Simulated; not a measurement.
B6P: computed property card

B6P:
```
CELL_PARAMETERS angstrom
      2.98484     1.72330     3.92948
     -2.98484     1.72330     3.92948
      0.00000    -3.44660     3.92948
ATOMIC_POSITIONS crystal
  B  0.18383 0.71754 0.18383
  B  0.81617 0.28246 0.81617
  B  0.18383 0.18383 0.71754
  B  0.81617 0.81617 0.28246
  B  0.71754 0.18383 0.18383
  B  0.28246 0.81617 0.81617
  B  0.01324 0.32623 0.01324
  B  0.98676 0.67377 0.98676
  B  0.01324 0.01324 0.32623
  B  0.98676 0.98676 0.67377
  B  0.32623 0.01324 0.01324
  B  0.67377 0.98676 0.98676
  P  0.40505 0.40505 0.40505
  P  0.59495 0.59495 0.59495
```

Space group R-3m (No. 166); conventional cell a = b = 5.970 Å, c = 11.788 Å, α = β = 90.00°, γ = 120.00°.

Method: PBEsol (plane waves, PAW). Geometry: relaxed at this level of theory. Other levels are named where they apply.

### Cell and energy

| Property | Result |
|---|---|
| Volume per atom | 8.66 Å³ |
| Density | 2.62 g/cm³ |
| Formation energy from the elements (no fitted shifts) | -0.29 eV/atom |

### Electronic structure

| Quantity | Value |
|---|---|
| Band gap | 2.39 eV (smallest direct gap 2.42 eV) |
| Valence-band maximum | off the standard path, at k = (-0.010, -0.010, 0.245) in fractions of the reciprocal vectors |
| Conduction-band minimum | at L (3 equivalent valleys) |
| Electron effective mass | 0.19, 0.55, 1.0 mₑ (principal values) |
| Hole effective mass | 0.36, 0.75, 7.2 mₑ (principal values) |
| HSE06 gap on the PBEsol cell | 3.25 eV |

### Mechanics

| Quantity | Value |
|---|---|
| Bulk modulus (Birch–Murnaghan fit) | 204 GPa |
| Pressure derivative B′ | 3.6 |

The workflow started from a Materials Project entry (that database holds measured and hypothetical structures alike); the Crystallography Open Database copy checked does not list it. Whether it is the stable phase at ambient conditions was not checked. The cell was relaxed with PBEsol under the symmetry of its start; its stability against distortions is not shown here. The references are the lowest solids computed at this level, not always the standard phases.

Potentials: the later of the program's two PAW sets.
